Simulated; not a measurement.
The end point of a relaxation of ScAl₃. Computed with PBEsol (plane waves to 420 eV, PAW, scalar-relativistic).

```
CELL_PARAMETERS angstrom
      4.07196     0.00000     0.00000
      0.00000     4.07196     0.00000
      0.00000     0.00000     4.07196
ATOMIC_POSITIONS crystal
  Al 0.00000 0.50000 0.50000
  Al 0.50000 0.50000 0.00000
  Al 0.50000 0.00000 0.50000
  Sc 0.00000 0.00000 0.00000
```

Task: Find the space group and the Wyckoff positions (tolerance 0.01 Å).

Result: Space group Pm-3m (No. 221); a = 4.072 Å, b = 4.072 Å, c = 4.072 Å, α = 90.00°, β = 90.00°, γ = 90.00°

```json
[
 {"atom": "Al", "site": "3c", "symmetry": "4/mm.m", "x": "0.0000", "y": "0.5000", "z": "0.5000"},
 {"atom": "Sc", "site": "1a", "symmetry": "m-3m", "x": "0.0000", "y": "0.0000", "z": "0.0000"}
]
```

This is the Cu3Au type.

Task: Give the shortest distances between elements (the closest pairs, up to four, under 3.6 Å).

Result: Al–Al 2.88 Å; Al–Sc 2.88 Å.

| Quantity | Value |
|---|---|
| Volume per atom | 16.88 Å³ |
| Density | 3.10 g/cm³ |
| Band gap | zero (metallic) |
| Density of states at the Fermi level | about 0.32 states/eV/atom (0.05 eV Fermi–Dirac broadening, 12×12×12 k-mesh) |

No spin polarisation in the result.

The run could not lose the symmetry of its start; a randomly shaken copy of 4 atoms returns to this structure.

All atoms sit on sites fixed by symmetry, so only the cell could relax.
